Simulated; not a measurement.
Question: Write an input for a single-point calculation of CmC with PBE+U (U_eff = 4 eV on Cm 5f) (scalar-relativistic), a cutoff of 420 eV (density cutoff 4 times that), a Γ-centred 5×5×5 mesh and Gaussian smearing of 0.05 eV, with collinear spin, starting moments 6.00, 0.00 μB on the atoms in order. Forces, stress and eigenvalues are wanted, and also Löwdin populations, the open shells' occupation matrices. The structure:
```
Cm C
1.0
     0.0000000000    2.6401772340    2.6401772340
     2.6401772340    0.0000000000    2.6401772340
     2.6401772340    2.6401772340    0.0000000000
Cm C
1 1
Direct
  0.5000000000 0.5000000000 0.5000000000
  0.0000000000 0.0000000000 0.0000000000
```

Answer: 
```yaml
crystal:
  lattice:
    - [0.0, 2.640177234, 2.640177234]
    - [2.640177234, 0.0, 2.640177234]
    - [2.640177234, 2.640177234, 0.0]
  atoms:
    - { symbol: Cm, position: [0.5, 0.5, 0.5], spin: 6.0 }
    - { symbol: C, position: [0.0, 0.0, 0.0] }
basis:
  ecutwfc: 420
  ecutrho_ratio: 4
kpoints:
  mp_grid: { grid: [5, 5, 5] }
hamiltonian:
  xc: pbe
  hubbard: { sites: [{ species: Cm, l: f, u_eff: 4.0 }] }
scf:
  occupations: { method: gaussian, width: 0.05 }
output:
  forces: true
  stress: true
  eigenvalues: true
  populations: true
  hubbard: { sites: [{ species: Cm, l: f }] }
magnetization:
  spin_polarized: true
```

Run as written, it has 22 valence electrons, 725 plane waves at Γ, 48 symmetry operations and 10 irreducible k-points; it took 12 SCF iterations in all. 

The start was a prototype's sites filled with these elements, not a measured cell.

Timing: the PBE+U single point behind this (2 atoms in its input) took 9.5 s of wall time on 2 threads (processor not recorded). The program was a development build.
